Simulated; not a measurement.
# Two-dimensional VGe2N4, first-principles data

VGe2N4:
```yaml
crystal:
  lattice:
    - [3.00472, 0.00000, 0.00000]
    - [-1.50236, 2.60216, 0.00000]
    - [0.00000, 0.00000, 41.00000]
  atoms:
    - { symbol: N, position: [0.33333, 0.66667, 0.41083] }
    - { symbol: Ge, position: [0.66667, 0.33333, 0.42636] }
    - { symbol: N, position: [0.66667, 0.33333, 0.47226] }
    - { symbol: V, position: [0.00000, 0.00000, 0.50000] }
    - { symbol: N, position: [0.66667, 0.33333, 0.52774] }
    - { symbol: Ge, position: [0.66667, 0.33333, 0.57364] }
    - { symbol: N, position: [0.33333, 0.66667, 0.58917] }
```
The run is spin-polarised; directions of the spins, atom by atom: 0 0 0 ↑ 0 0 0.
The layer is periodic in x and y and isolated along z.

Method: PBE in a plane-wave PAW code. Lattice and atoms are relaxed at this level; other levels are named.

### Structure

```json
{
  "In-plane lattice": "a = 3.005 Å",
  "distance_between_the_outermost_nuclei": "7.31 Å"
}
```

### Electronic structure

```json
{
 "band_gap": "0.09 eV (indirect)",
 "valence_band_maximum": "on a nearly flat ring around Γ; highest mesh point at k = (-0.052, 0.010, 0.000), the exact place on the ring is not resolved",
 "conduction_band_minimum": "on the K–Γ line, 32 % of the way from K",
 "Ionisation potential (Kohn–Sham)": "5.78 eV",
 "Electron affinity (Kohn–Sham)": "5.69 eV",
 "Electron effective mass, in the valley on the K–Γ line, 32 % of the way from K": "2.9 along x, 1.5 along y (mₑ; x and y are not the principal axes of this valley)"
}
```

### Magnetism

```json
{
  "magnetic_order": "ferromagnetic",
  "net_moment": "0.14 μB per atom"
}
```

Space group P-6m2 (MA2Z4 (prismatic core, outer Z over the empty site)-type). The layer was typed in or built on a layer type; whether it exists free-standing was not checked. Symmetry was held in the PBE relaxation; its stability against distortions is not shown here. Spin order of the final state: ferromagnetic, chosen from 2 collinear starts compared on coarse meshes (ties went to the first, and starts can fall back to one state), not a proven ground state. No Hubbard U is applied. Spin–orbit coupling is left out wherever it is not named.

Potentials: the later of the program's two PAW sets.
